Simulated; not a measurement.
# Pb3Au under compression: one row to predict

It was reached by relaxing an invented guess, and it needn't be the stable form of this composition.

These are results of an electronic-structure code, DFT PBE, scalar-relativistic, plane waves, PAW, not measurements. Cutoff 420 eV, Γ-centred 10×10×10 mesh (4-atom cell), Gaussian smearing of 0.10 eV, no spin polarisation.

Space group Pm-3m (No. 221). a = 4.815 Å, b = 4.815 Å, c = 4.815 Å, α = 90.00°, β = 90.00°, γ = 90.00°
| atom | site | symmetry | x | y | z |
| --- | --- | --- | --- | --- | --- |
| Pb | 3c | 4/mm.m | 0.0000 | 0.5000 | 0.5000 |
| Au | 1a | m-3m | 0.0000 | 0.0000 | 0.0000 |

The cell was set to several volumes, with shape and atoms relaxed at each where symmetry leaves them free. Pressure is positive in compression, and energies count from the lowest row. No row has a gap on its mesh.

| row | V (Å³/atom) | P (GPa) | ΔE (meV/atom) |
| --- | --- | --- | --- |
| 1 | 24.561 | 8.86 | 81.0 |
| 2 | 25.399 | ? | ? |
| 3 | 26.236 | 3.61 | 17.6 |
| 4 | 27.073 | 1.63 | 4.1 |
| 5 | 27.911 | -0.02 | 0.0 |
| 6 | 28.748 | -1.39 | 3.8 |
| 7 | 29.585 | -2.54 | 14.2 |
| 8 | 30.702 | -3.77 | 36.4 |

Question: Find B = −V·ΔP/ΔV from rows 4 and 6 and from rows 1 and 3, and from the two its slope B′ and its value B0 at zero pressure.

Answer: Rows 4 and 6 give −(27.073 + 28.748)/2 × (-1.39 − (1.63))/(28.748 − 27.073) = 50.3 GPa at a mean pressure of 0.12 GPa. Rows 1 and 3 give −(24.561 + 26.236)/2 × (3.61 − (8.86))/(26.236 − 24.561) = 79.6 GPa at a mean pressure of 6.23 GPa. So B′ = (79.6 − 50.3)/(6.23 − (0.12)) = 4.80 and B0 = 50.3 − 4.80 × (0.12) = 49.7 GPa. A third-order Birch–Murnaghan fit to all the energies gives B0 = 50.3 GPa and B′ = 5.0.

Question: Estimate the pressure and energy of row 2.

Answer: From row 5, V0 = 27.911 × (1 + (-0.02)/49.7) = 27.900 Å³/atom. Murnaghan's form P = (B0/B′)·[(V0/V)^B′ − 1] gives (49.7/4.80) × [(27.900/25.399)^4.80 − 1] = 5.90 GPa; the computed pressure is 6.00 GPa, so the estimate is off by -0.10 GPa. The work of compression from row 3, with the mean of the two pressures, gives ΔE = 17.6 + (5.90 + 3.61)/2 × (26.236 − 25.399)/160.2 × 1000 = 42.4 meV/atom (1 eV/Å³ = 160.2 GPa); the computed value is 42.5 meV/atom.

Spin–orbit coupling, which can matter for Au and Pb, is left out. All volumes keep the k mesh of the relaxed cell. A structure relaxed within its symmetry needn't be a true minimum.

Wall-clock times with 4 atoms in the input, where recorded: PBE single point (7 runs), 8.5 to 12 s each; PBE cell relaxation, 24 s. They ran on one thread of Arm Neoverse V2. Launch command: `dft run input.yaml --threads 1 --pin off --max-ram 3072MiB --backend cpu --events-out ev --progress --plain --runs-dir out`. This isn't a like-for-like benchmark. The hosts were shared, and the program was a development build.
